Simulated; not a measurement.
A decomposition energy, worked out: Sc3SiF

Method: DFT PBE, scalar-relativistic, plane waves, PAW. All cells share a 420 eV cutoff and Γ-centred k meshes spaced at most about 0.3 Å⁻¹ (about 0.25 or finer for metals, 2π included). No spin polarisation.

The zero of energy is the elements' standard structures at the same level (F₂ as a molecule); no fitted shifts are applied.

Temperature and zero-point effects are left out.

A trial structure of Sc3SiF (reached from: a relaxed cell, shaken at random and relaxed again; relaxed: space group P4mm (No. 99), a = 4.382 Å, c = 4.434 Å) has a formation energy of -1.003 eV/atom. At its composition the lowest mixture among the elements and 5 reference phases computed alike (others may be missing) consists of these:

```json
{"phase": "Sc (solid)", "source": "element", "ΔE_f (eV/atom)": "0.000"}
{"phase": "ScF3 (Pm-3m)", "source": "Materials Project", "ΔE_f (eV/atom)": "-3.968"}
{"phase": "Sc5Si3 (P6_3/mcm)", "source": "Materials Project", "ΔE_f (eV/atom)": "-0.771"}
```

Task: Write the balanced decomposition and find its energy per atom, per formula unit and per mole of formula units.

Result: Balancing Sc, Si and F gives 3 Sc3SiF → 3 Sc + ScF3 + Sc5Si3. The left side holds 15 atoms, and the products take 3/15 (Sc), 4/15 (ScF3) and 8/15 (Sc5Si3) of them. The mixture therefore lies at 3/15 × (0.000) + 4/15 × (-3.968) + 8/15 × (-0.771) = -1.469 eV/atom. The reaction energy is -1.469 − (-1.003) = -0.466 eV/atom. Times 5 atoms that is -2.330 eV per Sc3SiF, and times 96.485 it is -225 kJ per mole of Sc3SiF. Decomposition is downhill, so the trial structure is unstable against this mixture.
